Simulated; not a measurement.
# Li3LaO3: a ladder of calculations

Cell of run 1: a Materials Project structure (computed, not necessarily an observed phase), taken as it stands.

Space group P-31c (No. 163); a = 6.0728, c = 11.1592 Å, γ = 120.00°.

```
site  Wyckoff  site symmetry       x       y       z
  Li      12i              1  0.0585  0.3648  0.5576
La13       2c            3.2  0.3333  0.6667  0.2500
La15       2a            3.2  0.0000  0.0000  0.7500
   O      12i              1  0.0356  0.3326  0.3828
```

One atom of each set is listed.

All runs are DFT with the program (plane waves and PAW, scalar-relativistic unless spin–orbit coupling is named, Γ-centred meshes, Fermi–Dirac smearing where given) in this cell.

Run 1: PBE, atoms as given; 420 eV, 4×4×2 k-points, smearing 0.02 eV.
Run 2: r2SCAN, atoms as given; 500 eV, 4×4×2 k-points, smearing 0.02 eV.
Run 3: PBE with spin–orbit coupling, atoms as given; 420 eV, 4×4×2 k-points, smearing 0.02 eV.

Task: What does each run give, and what moves the gradients most?

Result: 

```
run  Li V_zz (η)  La13 V_zz (η)  La15 V_zz (η)   O V_zz (η)
  1  0.14 (0.50)  -10.66 (0.00)  -10.38 (0.00)  2.28 (0.63)
  2  0.15 (0.50)  -11.12 (0.00)  -10.80 (0.00)  2.48 (0.59)
  3  0.14 (0.50)  -10.67 (0.00)  -10.40 (0.00)  2.28 (0.62)
```

V_zz in 10²¹ V/m². Against run 1, the gradient tensors on these sites move by at most 0.46 in run 2 (La13), 0.01 in run 3. Taken one at a time, the functional (r2SCAN with its higher cutoff) moves the tensors on these sites by up to 0.46 (largest principal value of the change, on La13), spin–orbit coupling by 0.01.

With these PAW files V_zz is typically within 2 to 3 % of all-electron values, but misses above 10 % occur on Li. In runs 1, 2, 3 the atoms aren't at the calculated equilibrium (largest force 0.35, 0.42, 0.35 eV/Å).

Timing: 3 timed runs behind this (inputs of 28 atoms) took 26 s to 3.6 min of wall time each, on one thread of Intel Xeon 6975P-C (Granite Rapids). Launch command: `dft run input.yaml --threads 1 --pin off --max-ram 2560MiB --backend cpu --events-out ev --progress --plain --runs-dir out`. The hosts were shared, so the times are rough. The program was a development build.
